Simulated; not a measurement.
# Property card for YCo₃B₂

YCo₃B₂:
```xyz
6
Lattice="5.0134 0.0000 0.0000 -2.5067 4.3418 0.0000 0.0000 0.0000 3.0002" Properties=species:S:1:pos:R:3 pbc="T T T"
Y      0.0000     0.0000     0.0000
Co     2.5067     0.0000     1.5001
Co     1.2534     2.1709     1.5001
Co    -1.2534     2.1709     1.5001
B      0.0000     2.8945     0.0000
B      2.5067     1.4473     0.0000
```

Space group P6/mmm (No. 191); conventional cell a = 5.0134 Å, b = 5.0134 Å, c = 3.0002 Å, α = 90.00°, β = 90.00°, γ = 120.00°.

Method: the unnamed program at the PBE level (PAW). The cell and atoms are relaxed at this level. Other levels are named where they apply.

Cell and energy:

* **Volume per atom**: 10.88 Å³
* **Density**: 7.31 g/cm³
* **Formation energy from the elements (no fitted shifts)**: -0.49 eV/atom

Electronic structure:

* **Electronic character**: metallic (no gap)
* **Density of states at the Fermi level**: 0.54 states/eV per atom (mean over ±0.08 eV)
* **Gap with spin–orbit coupling**: none (metallic)

Magnetism:

* **Magnetic order**: non-magnetic (starting moments vanished)

Mechanics:

- Bulk modulus (Birch–Murnaghan fit) = 207 GPa
- Pressure derivative B′ = 4.2
- Elastic constants (relaxed ions, GPa) = C11 = 381, C12 = 94.9, C13 = 151, C33 = 306, C44 = 132
- Mechanical stability = stable (all eigenvalues of C positive)
- Hill bulk and shear moduli = 207 and 123 GPa
- Young's modulus = 308 GPa
- Poisson's ratio = 0.25
- Debye temperature from the elastic constants = 612 K

Phonons:

* **Highest zone-centre frequency**: 589 cm⁻¹
* **Zone-centre stability**: no imaginary mode at Γ

Charges:

- Bader charges = Y +1.55, Co -0.22, B -0.45 e

The first step of the workflow began from a Materials Project structure, measured or hypothetical; the Crystallography Open Database files this formula in space group No. 191, but the cells were not matched. Its standing as an ambient phase is unchecked. The PBE relaxation kept the symmetry of its start. The workflow began spin-polarised and lost its moments. As this level gives no gap, shear constants depend on the k-mesh and smearing (Fermi–Dirac, 0.1 eV here). As this level gives no gap, phonon frequencies hold no LO–TO term and depend on the k-mesh and smearing (Fermi–Dirac, 0.1 eV here). On the denser mesh and wider smearing of the elastic run this cell carries a stress of 0.8 GPa. The references are the lowest solids computed at this level, not always the standard phases. Spin–orbit coupling is left out wherever it is not named.

Potentials: the later of the program's two PAW sets.
